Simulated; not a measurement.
The cell whose phonons are given is a generated cell of SnO: the first start was made by placing the elements on the sites of a structure type, and the end was not matched to a known phase here, so it may be hypothetical. Known forms of SnO include space group No. 129.

Phonons of a relaxed structure of SnO by density-functional perturbation theory (low response-accuracy setting, no LO–TO term) at Γ and zone-boundary points with q components 0 or ½ of the primitive reciprocal vectors. These are PBEsol (plane waves to 420 eV, PAW, scalar-relativistic) values and carry that method's errors. Γ-centred k-mesh 10×10×6, Fermi–Dirac smearing 0.05 eV. The values are rounded to 5 cm⁻¹; in metals and narrow-gap cells they move by 10 % and more with mesh and smearing.

```
CELL_PARAMETERS angstrom
      3.19992     0.00000     0.00000
      0.00000     3.19992     0.00000
      0.00000     0.00000     6.27630
ATOMIC_POSITIONS crystal
  Sn 0.00000 0.50000 0.00000
  Sn 0.50000 0.00000 0.50000
  O  0.50000 0.50000 0.25000
  O  0.50000 0.50000 0.75000
```

Space group P4₂/mmc (No. 131).

Q: Is this structure dynamically stable at those wavevectors?

A: It is dynamically unstable: imaginary modes at Γ (45i cm⁻¹), X (½, 0, 0) (50i cm⁻¹), Z (0, 0, ½) (30i cm⁻¹).

Q: Give the phonon wavenumbers.

A: 
```tsv
q	wavenumbers (cm⁻¹; i marks imaginary)
Γ	45i (×2), 0 (×3), 190 (×2), 210, 255, 315 (×2), 390
X (½, 0, 0)	50i, 85 (×2), 110, 145, 160, 215, 260, 270, 305, 340, 370
M (½, ½, 0)	70, 100 (×2), 125, 170, 230 (×2), 250 (×2), 315 (×2), 390
Z (0, 0, ½)	30i (×2), 60 (×2), 140 (×2), 260 (×2), 265 (×2), 370 (×2)
```

Q: The atoms are displaced along the most unstable mode at X (½, 0, 0) (largest move 0.15 Å) and cell and atoms are relaxed. What results?

A: The pattern moves Sn by 1.00, O by 0.00 (largest amplitude of each element, relative to the largest of all) and lowers the symmetry to Pmma (No. 51) in a cell of 8 atoms. On relaxation it does not go back: it reaches Pmma (No. 51), 0.06 eV/atom below the parent; volume -3.3 %.

Space group Pmma (No. 51); a = 6.0092 Å, b = 5.8911 Å, c = 3.5100 Å, α = β = γ = 90.00°

```json
[
 {"atom": "Sn", "site": "2e", "symmetry": "mm2", "x": "0.2500", "y": "0.0000", "z": "0.7175"},
 {"atom": "Sn", "site": "2b", "symmetry": ".2/m.", "x": "0.0000", "y": "0.5000", "z": "0.0000"},
 {"atom": "O", "site": "4h", "symmetry": ".2.", "x": "0.5000", "y": "0.2475", "z": "0.5000"}
]
```

Q: The atoms are displaced along the most unstable mode at Γ (one member of a degenerate set) (largest move 0.15 Å) and cell and atoms are relaxed. What results?

A: The pattern moves Sn by 0.98, O by 1.00 (largest amplitude of each element, relative to the largest of all) and lowers the symmetry to Pmm2 (No. 25) in a cell of 4 atoms. On relaxation it does not go back: it reaches Pmm2 (No. 25), 0.02 eV/atom below the parent; volume 0.0 %.

```cif
data_O2Sn2
_chemical_formula_sum 'Sn2 O2'
_space_group_name_H-M_alt 'Pmm2'
_space_group_IT_number 25
_space_group_name_Hall 'P 2 -2'
_cell_length_a 3.10883
_cell_length_b 5.93072
_cell_length_c 3.48510
_cell_angle_alpha 90.000
_cell_angle_beta 90.000
_cell_angle_gamma 90.000
loop_
_space_group_symop_operation_xyz
  'x, y, z'
  '-x, -y, z'
  '-x, y, z'
  'x, -y, z'
loop_
_atom_site_label
_atom_site_type_symbol
_atom_site_symmetry_multiplicity
_atom_site_Wyckoff_symbol
_atom_site_fract_x
_atom_site_fract_y
_atom_site_fract_z
_atom_site_occupancy
Sn1 Sn 1 a 0.00000 0.00000 0.61252 1
Sn2 Sn 1 d 0.50000 0.50000 0.96441 1
O1 O 2 h 0.50000 0.24506 0.42098 1
```

No spin polarisation in the result.
